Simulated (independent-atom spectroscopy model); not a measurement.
ZrAl₄C₄: X-ray fluorescence

Material: ZrAl₄C₄, density 3.807 g/cm³ (from a DFT-relaxed cell). Calculated with the Sherman equation for a thick sample under monochromatic light: primary fluorescence only, ideal detector. Only a fixed set of main lines is modelled (Kα, Kβ; from Sc Lℓ, Lη, Lα, Lβ1-4,6,15, Lγ1-3; from Gd Mα and Mβ, which are rough), and Siegbahn partners within 80 eV are merged at their weighted mean. Lines under 1 keV or 0.3 % are left out.

Conditions: 15 keV photons, incidence 45°, take-off 45° from the surface.

```
energy (keV)  assignment  relative intensity  depth (μm)
       1.487    Al Kα1,2               100.0         2.0
       1.554    Al Kβ1,3                 1.5         2.2
       1.792       Zr Lℓ                 2.3         1.1
       1.876       Zr Lη                 1.0         1.2
       2.042    Zr Lα1,2                80.7         1.4
       2.124      Zr Lβ1                41.3         1.6
       2.171      Zr Lβ6                0.59         1.7
       2.196    Zr Lβ3,4                16.0         1.7
       2.219   Zr Lβ2,15                 1.2         1.8
       2.304      Zr Lγ1                0.39         1.2
       2.503    Zr Lγ2,3                 1.7         1.2
```

The depth is the 1/e sampling depth of each line in this geometry.

No peak is listed for C: its lines are not excited, lie outside the range or fall under the cut.
